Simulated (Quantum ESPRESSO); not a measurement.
**CsI (changed cell): field gradients at the nuclei**

```
CsI
1.0
    0.00000     3.88555     3.94413
    3.88555     0.00000     3.94413
    3.88555     3.88555     0.00000
Cs I
1 1
Direct
  0.00000   0.00000   0.00000
  0.50000   0.50000   0.50000
```
The cell was made here from a computed Materials Project entry: strained by +1 % along the cube axis and by -0.5 % across it, atoms relaxed (PBE without dispersion, pw.x of a modified build of Quantum ESPRESSO, symmetry kept). The parent is CsI in Fm-3m; whether this form has been observed was not checked. Stability against distortions was not tested.

Principal values are ordered |Vxx| ≤ |Vyy| ≤ |Vzz|, η = (Vxx − Vyy)/Vzz, and C_Q = eQVzz/h is given by its size. Cores are frozen. Cs, I had no test against all-electron runs. Spin–orbit coupling is left out, a limit on Cs, I.

Quadrupole moments taken as inputs (sizes, barn, from the tables of PySCF and pymatgen): ¹³³Cs 0.00343, ¹²⁷I 0.696.

Q: What do the calculations give at each independent site (field gradients by PBE PAW (JTH datasets; density from pw.x of Quantum ESPRESSO, gradients reconstructed from it by a script), 20 Ha, k-mesh 5×5×5 through Γ)?

A: 
| site | site symmetry | Vzz (a.u.) | η_Q | ∣C_Q∣ (MHz) |
|---|---|---|---|---|
| Cs (atom 1) | 4/mmm | 0.078 | 0.00 | 0.063 (¹³³Cs) |
| I (atom 2) | 4/mmm | 0.042 | 0.00 | 6.84 (¹²⁷I) |
